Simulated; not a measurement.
PtTe2:
```xyz
6
Lattice="6.1250 0.0000 0.0000 0.0000 6.4226 0.0000 0.0000 0.0000 30.0000" Properties=species:S:1:pos:R:3 pbc="T T F"
Pt     0.0000     0.0000    15.0000
Pt     3.0625     3.2113    15.0000
Te     0.7273     2.3629    14.1424
Te     5.3977     4.0597    15.8576
Te     2.3352     5.5742    14.1424
Te     3.7897     0.8484    15.8576
```
Free-standing layer in the xy plane with vacuum along z and no interaction between images.

Relaxed with PBE. Special points in fractions of this cell's reciprocal vectors: Γ (0.000, 0.000, 0.000); X (0.500, 0.000, 0.000); S (0.500, 0.500, 0.000); Y (0.000, 0.500, 0.000).

Task: List the band energies nearest the valence-band maximum at these points for PBE with spin–orbit coupling (plane waves, PAW).

Result: In eV from the valence-band maximum; about four levels below and three above (degenerate sets whole), none deeper than 8.9 eV; points with the same levels are listed once.

```json
[
 {"k": "Γ", "below": "-0.38 -0.38 -0.32 -0.32", "above": "1.52 1.52 2.05 2.05 2.05 2.05"},
 {"k": "X", "below": "-0.09 -0.09 -0.09 -0.09", "above": "1.46 1.46 1.46 1.46"},
 {"k": "S", "below": "-0.64 -0.64 -0.49 -0.49", "above": "1.84 1.84 1.91 1.91"},
 {"k": "Y", "below": "-0.23 -0.23 -0.23 -0.23", "above": "1.53 1.53 1.53 1.53"}
]
```

Space group P2_1/c (puckered pentagonal (PdSe2)-type). The layer was typed in or built on a layer type; whether it exists free-standing was not checked. The cell was relaxed with PBE under the symmetry of its start; its stability against distortions is not shown here. The run is not spin-polarised.

Potentials: the later of the program's two PAW sets.
